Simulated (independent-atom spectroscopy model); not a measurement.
## Photoelectron survey of Cr

Material: Cr, density 7.18 g/cm³ (nominal value). Peak areas are calculated for a homogeneous solid (computed cross sections, dipole angular factors, TPP-2M paths, tabulated binding energies of the elements, no chemical shifts). The TPP-2M gap parameter is set to 0, which shortens the paths if the solid is an insulator. At this photon energy non-dipole terms are ignored and TPP-2M is extrapolated. Listed are full shells bound by more than 14 eV, with kinetic energy above 150 eV and area above 1 % of the strongest (a doublet is listed only if both partners pass the cuts on binding and kinetic energy, and then whole if its stronger partner passes 1 %); Auger lines and the 2s levels of N, O and F are left out, and shallow levels are bands in real solids.

Input settings:

```yaml
task: "xps"
elements: ["Cr"]
counts: [1]
density: 7.18   # g/cm^3
photon_energy: 5414.7   # eV
source_analyser_angle: 90   # deg
valence_electrons: 6
tpp_gap_parameter: 0.0   # eV
```

Conditions: photon energy 5414.7 eV, 90° between source and analyser.

```
binding energy (eV)  assignment  relative intensity
               42.2       Cr 3p                 9.0
               74.1       Cr 3s                15.3
              574.1    Cr 2p3/2                45.9
              583.8    Cr 2p1/2                24.3
              696.0       Cr 2s               100.0
```
